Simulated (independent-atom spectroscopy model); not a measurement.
Simulated: specular X-ray reflectivity by Parratt recursion with Névot-Croce roughness and Henke factors; no beam divergence or background; θ is the grazing angle of incidence, not 2θ. Photon energy 6930.3 eV (λ = 1.7890 Å).

Question: A film of Ir lies on GaAs (density 5.32 g/cm³, roughness 0.48 nm). What thickness, density and surface roughness give this curve?

(θ (°), log₁₀ R): (0.100, -0.02), (0.150, -0.02), (0.200, -0.03), (0.250, -0.04), (0.300, -0.05), (0.350, -0.07), (0.400, -0.08), (0.450, -0.10), (0.500, -0.13), (0.550, -0.17), (0.600, -0.23), (0.650, -0.36), (0.700, -0.62), (0.750, -1.14), (0.800, -1.52), (0.850, -1.32), (0.900, -1.26), (0.950, -1.37), (1.000, -1.65), (1.050, -2.12), (1.100, -2.55), (1.150, -2.31), (1.200, -2.07), (1.250, -2.00), (1.300, -2.07), (1.350, -2.27), (1.400, -2.60), (1.450, -3.07), (1.500, -3.19), (1.550, -2.88), (1.600, -2.69), (1.650, -2.63), (1.700, -2.69), (1.750, -2.86), (1.800, -3.16), (1.850, -3.57), (1.900, -3.74), (1.950, -3.48), (2.000, -3.27), (2.050, -3.19), (2.100, -3.21), (2.150, -3.34), (2.200, -3.57), (2.250, -3.90), (2.300, -4.17), (2.350, -4.07), (2.400, -3.85), (2.450, -3.73), (2.500, -3.70), (2.550, -3.78)

Answer: The curve was made with thickness 11.6 nm, density 19.42 g/cm³ and roughness 0.34 nm. In a fit the fringe spacing fixes the thickness, the fringe contrast, and the critical angle where the film's is the higher one, the density, and the decay at high angle the roughness. Three successive clear minima on this grid, from 1.5° to 2.3°, give λ/(2Δsin θ) ≈ 13 nm without a refraction correction.
